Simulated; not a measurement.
BN:
```cif
data_B3N3
_chemical_formula_sum 'B3 N3'
_space_group_name_H-M_alt 'R3m :H'
_space_group_IT_number 160
_space_group_name_Hall 'R 3 -2"'
_cell_length_a 2.48799
_cell_length_b 2.48799
_cell_length_c 9.67806
_cell_angle_alpha 90.000
_cell_angle_beta 90.000
_cell_angle_gamma 120.000
loop_
_atom_site_label
_atom_site_type_symbol
_atom_site_symmetry_multiplicity
_atom_site_Wyckoff_symbol
_atom_site_fract_x
_atom_site_fract_y
_atom_site_fract_z
_atom_site_occupancy
B1 B 3 a 0.00000 0.00000 0.00026 1
N1 N 3 a 0.00000 0.00000 0.66731 1
```
(The calculation used a cell of 2 atoms; values per cell refer to that cell.)

Relaxed with LDA.

Q: Decompose the optical modes at the zone centre into irreducible representations, and say which are infrared and Raman allowed.

A: Point group 3m: Γ_opt = A1 + E. Infrared: A1, E. Raman: A1, E.

Q: Assign frequencies (DFPT, the unnamed program at the LDA level (PAW); without the LO–TO term).

A: A1 759, E 1388 cm⁻¹.

The first step of the workflow began from a Materials Project structure, measured or hypothetical; the Crystallography Open Database copy checked does not list it. It is not the phase usual at ambient conditions (space group No. 186, 194, 216). The cell was relaxed with LDA under the symmetry of its start; phonons on a q-mesh show no instability. A crystal of weakly bound layers computed without a dispersion correction: the cell and the soft elastic constants depend strongly on that.

Potentials: the earlier of the program's two PAW sets. The files were generated under PBE; for other functionals the program regenerates the frozen cores, and for LDA and PBEsol the local potential too.
